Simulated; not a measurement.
**Does relaxation matter for the field gradients of ZnS with La replacing Zn?**

Start: a supercell of ZnS (space group P6_3mc) built from an entry of the Crystallography Open Database (COD) (the entry's cell lengths or inner coordinates differ somewhat from later room-temperature determinations), with all atoms left at the host's positions.

Space group P31m (No. 157); a = 6.6026, c = 18.6900 Å, γ = 120.00°.

```
site  Wyckoff  site symmetry       x       y       z
 Zn1       3c            ..m  0.6667  0.0000  0.0000
 Zn4       3c            ..m  0.6667  0.0000  0.5000
 Zn7       3c            ..m  0.0000  0.3333  0.1667
Zn10       1a            3.m  0.0000  0.0000  0.6667
Zn11       2b            3..  0.3333  0.6667  0.6667
  La       1a            3.m  0.0000  0.0000  0.3333
Zn14       2b            3..  0.3333  0.6667  0.3333
Zn16       3c            ..m  0.0000  0.3333  0.8333
 S19       3c            ..m  0.6667  0.0000  0.1250
 S22       3c            ..m  0.6667  0.0000  0.6250
 S25       3c            ..m  0.0000  0.3333  0.2917
 S28       1a            3.m  0.0000  0.0000  0.7917
 S29       2b            3..  0.3333  0.6667  0.7917
 S31       1a            3.m  0.0000  0.0000  0.4583
 S32       2b            3..  0.3333  0.6667  0.4583
 S34       3c            ..m  0.0000  0.3333  0.9583
```

One atom of each set is listed.

Computed with an electronic-structure code: DFT, PBE, plane waves and PAW, scalar-relativistic, 420 eV cutoff, Γ-centred 3×3×1 k-points, Fermi–Dirac smearing 0.01 eV, cell charge +1.

The largest force at the start is 6.1 eV/Å. Relaxing the ions at fixed cell moves them by 0.438 Å at most (atom 27, S) and 0.163 Å rms.

| site | moved (Å) | first shell before | first shell after | V_zz before (10²¹ V/m²) | η before |
| --- | --- | --- | --- | --- | --- |
| Zn4 | 0.142 | 4 S at 2.33–2.34 Å | 4 S at 2.28–2.35 Å | -1.88 | 0.73 |
| Zn7 | 0.176 | 4 S at 2.33–2.34 Å | 4 S at 2.29–2.38 Å | 2.44 | 0.00 |
| Zn10 | 0.058 | 4 S at 2.33–2.34 Å | 4 S at 2.31–2.33 Å | -0.52 | 0.00 |
| La | 0.227 | 4 S at 2.33–2.34 Å | 4 S at 2.71–2.73 Å | 0.35 | 0.00 |
| Zn14 | 0.147 | 4 S at 2.33–2.34 Å | 4 S at 2.27–2.29 Å | -1.62 | 0.00 |
| S19 | 0.089 | 4 Zn at 2.33–2.34 Å | 4 Zn at 2.29–2.36 Å | -0.58 | 0.34 |
| S22 | 0.086 | 4 Zn at 2.33–2.34 Å | 4 Zn at 2.28–2.33 Å | 1.95 | 0.02 |
| S25 | 0.438 | 3 Zn at 2.33–2.34 Å, 1 La at 2.33 Å | 3 Zn at 2.29–2.38 Å, 1 La at 2.71 Å | -8.02 | 0.22 |
| S28 | 0.032 | 4 Zn at 2.33–2.34 Å | 4 Zn at 2.31–2.32 Å | 0.77 | 0.00 |
| S29 | 0.041 | 4 Zn at 2.33–2.34 Å | 4 Zn at 2.30–2.32 Å | 0.83 | 0.00 |
| S31 | 0.164 | 3 Zn at 2.33 Å, 1 La at 2.34 Å | 3 Zn at 2.35 Å, 1 La at 2.73 Å | -8.75 | 0.00 |
| S34 | 0.020 | 4 Zn at 2.33–2.34 Å | 4 Zn at 2.31–2.33 Å | 0.083 | 0.24 |

(1) What are V_zz and η after the relaxation?

Answers

(1) 

```json
{"site": "Zn4", "V_zz after": "-2.50", "η after": "0.21", "change of V_zz": "-0.62"}
{"site": "Zn7", "V_zz after": "3.45", "η after": "0.81", "change of V_zz": "+1.01"}
{"site": "Zn10", "V_zz after": "-0.58", "η after": "0.00", "change of V_zz": "-0.06"}
{"site": "La", "V_zz after": "6.27", "η after": "0.00", "change of V_zz": "+5.92"}
{"site": "Zn14", "V_zz after": "-2.97", "η after": "0.00", "change of V_zz": "-1.35"}
{"site": "S19", "V_zz after": "-1.97", "η after": "0.41", "change of V_zz": "-1.39"}
{"site": "S22", "V_zz after": "1.14", "η after": "0.02", "change of V_zz": "-0.81"}
{"site": "S25", "V_zz after": "-7.59", "η after": "0.53", "change of V_zz": "+0.43"}
{"site": "S28", "V_zz after": "-0.070", "η after": "0.00", "change of V_zz": "-0.84"}
{"site": "S29", "V_zz after": "-0.14", "η after": "0.00", "change of V_zz": "-0.97"}
{"site": "S31", "V_zz after": "-5.48", "η after": "0.00", "change of V_zz": "+3.27"}
{"site": "S34", "V_zz after": "-0.85", "η after": "0.45", "change of V_zz": "-0.94"}
```

The largest change of V_zz is on La, from 0.35 to 6.27. Where |V_zz| stays above 0.1 and the axes keep their order, η moves most on Zn7, from 0.00 to 0.81. On S25, S19 V_xx and V_yy change places (or their axes turn by over 50°), so the two values of η hide a larger change. V_zz changes sign on S29 (same axis), S28 (same axis), S34 (axis turned by 14°). The table leaves out 4 of the 16 sites, with |V_zz| up to 2.00; their tensors move by 1.14 at most along any direction. The statements above cover all sites. The host's own positions weren't relaxed first, so part of the change far from the defect can be the host's relaxation.

The defect repeats with the cell of 36 atoms, so it feels its images: sites between two images don't show the values beside a lone defect, and zeros or small values of η there can come from the images' arrangement. S and Zn carry a gradient in the pure host already, so the values there aren't the defect's effect alone. A uniform background compensates the cell's charge. Without spin–orbit coupling (the program notes it for La) the gradients can shift by some per cent, and by up to a factor of two, as the program warns.
Before: The cell keeps the host's lattice, where the PBE pressure is 7 GPa (in a charged cell this depends on the convention for the mean potential). The neighbours have not yet relaxed around the defect (largest force 6.1 eV/Å), so the values at and beside it are those of a strained start, not of the defect in a real crystal.
After: The relaxation keeps the site symmetry 3m of the start, so the impurity can move only along its axis; a start off the site could end lower.

Run times: of two timed runs behind this (inputs of 36 atoms), the shorter took 2 min of wall time and the longer 7.7 min, on one thread of Arm Neoverse V1. Launch command: `dft run input.yaml --threads 1 --pin off --max-ram 3072MiB --backend cpu --events-out ev --progress --plain --runs-dir out`. The machines were shared with other jobs. The program was a development build.
